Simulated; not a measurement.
## Layers for a solidly mounted resonator

A short materials screen. An acoustic mirror alternates quarter-wave layers of high and low impedance; the larger the ratio, the fewer layers.

bcc W serves as the reference. Each row is paired with the reference. Frequency 5 GHz, 2 pairs, polycrystalline averages.

### Data

Where the numbers come from: density: r²SCAN, relaxed cell; longitudinal speed: r²SCAN, elastic tensor, Hill average.

Model: Z = ρ v_l; layer = v_l/4f; ratio = larger Z over smaller Z; isolation ≈ 20 × 2 × log₁₀(ratio), up to a constant set by the substrate.

| crystal | density (g/cm³) | v_l (km/s) | impedance (MRayl) | quarter wave (nm) | impedance ratio | isolation (dB) |
|---|---|---|---|---|---|---|
| bcc W, reference | 19.20 | 5.28 | 101.38 | 264 | 1.000 | 0 |
| RuSi (P2₁3) | 8.24 | 6.73 | 55.46 | 337 | 1.828 | 10 |
| ZrO2 (Pca2₁) | 5.99 | 7.63 | 45.70 | 382 | 2.218 | 14 |
| SiC (P6₃mc, hP16) | 3.22 | 12.43 | 40.02 | 622 | 2.533 | 16 |
| MgO (rock salt) | 3.60 | 9.82 | 35.35 | 491 | 2.868 | 18 |
| Ge (diamond type) | 5.28 | 5.26 | 27.77 | 263 | 3.651 | 22 |
| α-cristobalite SiO2 | 2.32 | 5.55 | 12.88 | 278 | 7.871 | 36 |

Runs started from generated or typed cells of the structure named: bcc W; MgO; Ge. Not checked to be the ambient phase: SiC (P6₃mc, hP16). Of the phases: the Γ and L minima of Ge lie closer than these levels can tell, and the real crystal has its minimum at L. Over 15 meV/atom above the lowest phase of their formula at hand: ZrO2 (17 meV/atom, r²SCAN). Spin–orbit coupling is left out unless named.

### Worked example

Worked for α-cristobalite SiO2:

Z = 2.32 × 5.55 = 12.88 MRayl; quarter wave: 5.55 km/s/(4 × 5 GHz) = 278 nm; impedance ratio: larger of 12.88/101.38 and its inverse = 7.871; isolation: 20 × 2 × log₁₀(7.871) = 36 dB.

For bcc W, step by step:

- Z = 19.20 × 5.28 = 101.38 MRayl
- quarter wave: 5.28 km/s/(4 × 5 GHz) = 264 nm

### Result

By impedance ratio (highest first): α-cristobalite SiO2 (7.871 ± 0.25), Ge (3.651 ± 0.12), MgO (2.868 ± 0.091), SiC (P6₃mc, hP16) (2.533 ± 0.080), ZrO2 (2.218 ± 0.070), RuSi (1.828 ± 0.058). The ± follows from allowances picked for this note (density 1 %, longitudinal speed 3 %), carried to first order and added in quadrature, each row's own inputs moving alone; ≈ joins neighbours closer than their two ± added in quadrature.

### Caveats

Sputtered films are textured or amorphous and softer than these crystals; shear waves need a mirror of their own. Where several phases of a formula are at hand, those over 0.1 eV/atom above the lowest were not drawn (by r²SCAN where it compared them, else by the largest value; a layered or molecular lowest phase counts only with a dispersion term); other phases could lie lower still. Rows are a sample by related chemistry or structure, familiar materials first, kept where one row at least reaches a ratio of 2.5. Limits of the draw: impedance over 8 MRayl; for moduli and speeds, an anisotropy index under 2.5, no layered crystals; no unfamiliar magnets, and cubic perovskites only if shown or known to be stable. As a rule kept out of such tables: 4f compounds, open-shell compounds run without a Hubbard term, cells found unstable in the tests at hand, cells close to a higher symmetry, and runs set to a pressure or over 12 % in volume from the crystal's fullest run.
